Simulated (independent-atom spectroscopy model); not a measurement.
**Microprobe k-ratios of CaIr₂**

Material: CaIr₂, density 13.143 g/cm³ (from a DFT-relaxed cell). Simulated microprobe data: single-scattering Monte Carlo (8000 tracks, Dirac elastic cross sections, Joy-Luo stopping), k-ratios against notional pure-element standards, absorption on the way out, no fluorescence or Coster-Kronig feeding. H to Be give no line.

Input settings:

```yaml
task: "epma"
elements: ["Ca", "Ir"]
counts: [1, 2]
density: 13.143   # g/cm^3
beam_energy: 15.0   # keV
take_off_angle: 40   # deg
```

Beam 15 keV at normal incidence, take-off angle 40°.

| line | mass share (%) | k-ratio | k / mass fraction | escaping fraction | mean depth (nm) |
| --- | --- | --- | --- | --- | --- |
| Ca Kα | 9.4 | 0.0990 | 1.05 | 0.75 | 130 |
| Ir Mα | 90.6 | 0.873 | 0.96 | 0.76 | 140 |

Run: 0.50 s of CPU time on 1 thread of Intel(R) Xeon(R) Processor @ 2.60GHz (shared host), peak memory 0.87 GiB. The time includes the standards where they had not yet been cached.
